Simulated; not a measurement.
A starting guess for NbN:

```
CELL_PARAMETERS angstrom
      4.79930     0.00000     0.00000
     -2.39965     4.15631     0.00000
      0.00000     0.00000     3.87262
ATOMIC_POSITIONS crystal
  N  0.50000 0.00000 0.00000
  N  0.50000 0.50000 0.00000
  N  0.00000 0.50000 0.00000
  Nb 0.00000 0.00000 0.00000
  Nb 0.33333 0.66667 0.50000
  Nb 0.66667 0.33333 0.50000
```

### Question
What pressure does the unnamed program at the PBE level (PAW) find here?

### Answer
-23.6 GPa.

### Question
Cell and atoms are relaxed under the start's symmetry. What changes?

### Answer
The volume shrinks by 9.0 % and the energy changes by -914 meV/atom; space group P6/mmm. Structure at the end of this first relaxation, on a coarse k-mesh:
```
CELL_PARAMETERS angstrom
      5.28089     0.00000     0.00000
     -2.64044     4.57338     0.00000
      0.00000     0.00000     2.91146
ATOMIC_POSITIONS crystal
  N  0.50000 0.00000 0.00000
  N  0.50000 0.50000 0.00000
  N  0.00000 0.50000 0.00000
  Nb 0.00000 0.00000 0.00000
  Nb 0.33333 0.66667 0.50000
  Nb 0.66667 0.33333 0.50000
```

A made-up cell: these elements were put on the sites of a structure type; neither database checked (COD, Materials Project) lists it. It is not the phase usual at ambient conditions (space group No. 225). The cell was relaxed with PBE under the symmetry of its start; its stability against distortions is not shown here. No spin polarisation was allowed.

Potentials: the later of the program's two PAW sets.
